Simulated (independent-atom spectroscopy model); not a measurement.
# X-ray reflectivity of Zr / Ag / Nb₂O₅ / SrTiO₃

Calculated: specular X-ray reflectivity by Parratt recursion with Névot-Croce roughness and Henke factors; no beam divergence or background; θ is the grazing angle of incidence, not 2θ. Photon energy 6930.3 eV; layers from the top.

| layer | density (g/cm³) | thickness (nm) | roughness of its top (nm) |
| --- | --- | --- | --- |
| Zr | 6.27 | 38.4 | 0.15 |
| Ag | 9.45 | 15.1 | 0.39 |
| Nb₂O₅ | 4.01 | 4.12 | 0.47 |
| SrTiO₃ | 5.12 | substrate | 0.52 |

```
θ (°)  log₁₀ R
 0.07    -0.01
 0.09    -0.01
 0.11    -0.02
 0.13    -0.02
 0.15    -0.03
 0.17    -0.03
 0.19    -0.04
 0.21    -0.04
 0.23    -0.05
 0.25    -0.05
 0.27    -0.06
 0.29    -0.07
 0.31    -0.08
 0.33    -0.10
 0.35    -0.12
 0.37    -0.16
 0.39    -0.27
 0.41    -0.58
 0.43    -0.55
 0.45    -1.25
 0.47    -0.90
 0.49    -0.76
 0.51    -1.49
 0.53    -1.59
 0.55    -1.17
 0.57    -1.43
 0.59    -1.65
 0.61    -1.77
 0.63    -2.41
 0.65    -1.76
 0.67    -1.45
 0.69    -1.63
 0.71    -2.65
 0.73    -2.34
 0.75    -1.80
 0.77    -1.88
 0.79    -2.35
 0.81    -2.51
 0.83    -2.32
 0.85    -2.57
 0.87    -2.83
 0.89    -2.29
 0.91    -2.10
 0.93    -2.31
 0.95    -3.28
 0.97    -3.00
 0.99    -2.36
 1.01    -2.29
 1.03    -2.58
 1.05    -3.28
 1.07    -3.14
 1.09    -2.84
 1.11    -2.90
 1.13    -3.03
 1.15    -2.88
 1.17    -2.79
 1.19    -2.99
 1.21    -3.73
 1.23    -3.43
 1.25    -2.85
```

The reflectivity stays below one half from 0.41° on. Away from its ends the grid shows 11 minima deeper than 0.02 in log₁₀ R, and log₁₀ R is -2.9 at 1.25°.
